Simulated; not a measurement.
CeO₂:
```cif
data_Ce4O8
_chemical_formula_sum 'Ce4 O8'
_space_group_name_H-M_alt 'Fm-3m'
_space_group_IT_number 225
_space_group_name_Hall '-F 4 2 3'
_cell_length_a 5.35866
_cell_length_b 5.35866
_cell_length_c 5.35866
_cell_angle_alpha 90.000
_cell_angle_beta 90.000
_cell_angle_gamma 90.000
loop_
_atom_site_label
_atom_site_type_symbol
_atom_site_symmetry_multiplicity
_atom_site_Wyckoff_symbol
_atom_site_fract_x
_atom_site_fract_y
_atom_site_fract_z
_atom_site_occupancy
Ce1 Ce 4 a 0.00000 0.00000 0.00000 1
O1 O 8 c 0.25000 0.25000 0.25000 1
```
(The calculation used a cell of 3 atoms; values per cell refer to that cell.)

This is the LDA-relaxed structure.

All from DFT-LDA with PAW potentials, unless another level is named. Estimate the static dielectric constant ε0 (ions relaxed, cell fixed).

26.7.

What about the Born charges (a third of the trace)?

Ce +5.77, O -2.88 e.

Give the electronic dielectric constant ε∞ (DFPT).

7.72.

The LDA relaxation kept the symmetry of its start; phonons on a q-mesh show no instability. No spin polarisation was allowed. The 4f shell is in the valence. No Hubbard U is applied. Spin–orbit coupling is left out wherever it is not named.

Potentials: the later of the program's two PAW sets.
